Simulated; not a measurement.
Relaxed candidate structures of MnSi:

A. P2₁3 (No. 198), cP8; a = 4.4704 Å, b = 4.4704 Å, c = 4.4704 Å, α = 90.00°, β = 90.00°, γ = 90.00°; Mn 4a (0.137, 0.137, 0.137); Si 4a (0.845, 0.845, 0.845); ferromagnetic

B. P-6m2 (No. 187), hP6; a = b = 3.780 Å, c = 7.277 Å, α = β = 90.00°, γ = 120.00°; Mn 1f (0.667, 0.333, 0.500); Mn 1b (0.000, 0.000, 0.500); Mn 1c (0.333, 0.667, 0.000); Si 2h (0.333, 0.667, 0.317); Si 1e (0.667, 0.333, 0.000); ferromagnetic

C. P-6m2 (No. 187), hP2; a = 2.711 Å, b = 2.711 Å, c = 3.522 Å, α = 90.00°, β = 90.00°, γ = 120.00°; Mn 1a (0.000, 0.000, 0.000); Si 1d (0.333, 0.667, 0.500); non-magnetic

D. R-3m, hexagonal axes (No. 166), hR2, AFLOW prototype AB_hR2_166_a_b (L1_1, as in CuPt); a = 2.6162 Å, b = 2.6162 Å, c = 11.4421 Å, α = 90.00°, β = 90.00°, γ = 120.00°; Mn 3a (0.000, 0.000, 0.000); Si 3b (0.000, 0.000, 0.500); ferromagnetic

E. P-62m (No. 189), hP6; a = 6.3518 Å, b = 6.3518 Å, c = 2.4043 Å, α = 90.00°, β = 90.00°, γ = 120.00°; Mn 1a (0.000, 0.000, 0.000); Mn 2d (0.333, 0.667, 0.500); Si 3f (0.000, 0.637, 0.000); non-magnetic

**Question.** Put the candidates in order of energy per atom, lowest first, for PBEsol (plane waves to 420 eV, PAW, scalar-relativistic).

**Answer.** A (reference, the lowest of the structures calculated here), C (+0.16 eV/atom), D (+0.29 eV/atom), E (+0.78 eV/atom), B (+0.84 eV/atom)

2 runs with a doubtful electronic state, a coarser numerical grid, an end not at rest or a source that can't be used are left out. Each run could gain symmetry but not lose that of its start, so entries can be saddle points. A has the FeSi type (B20), in which MnSi crystallises. The others are hypothetical generated cells (placed on structure types, drawn at random, substituted or restacked). Each structure is listed in the lowest spin state found for it. Static energies at zero pressure. Spin states reached: ferromagnetic, non-magnetic; non-magnetic ones ran without spin or lost their moments; spin orders were not searched systematically.
